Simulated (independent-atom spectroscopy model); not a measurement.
Model calculation of the refractive index n = 1 − δ + i β from Henke atomic scattering factors, independent atoms; the tables cover 30 eV to 30 keV.

The intended calculation: Li₄Mn₃Fe₃Te₂O₁₆, density 4.605 g/cm³, photon energy 8047.8 eV.

**Question.** This was typed. What does the program do?

```yaml
formula: Li4Mn3Fe3Te2O16
density: 4.605   # g/cm3
photon_energy: 8.0478   # eV
```

**Answer.** It refuses the input: photon energy outside the tables. The energy was typed in keV where eV is read. The sound input gives δ = 1.330e-05 and β = 1.091e-06.
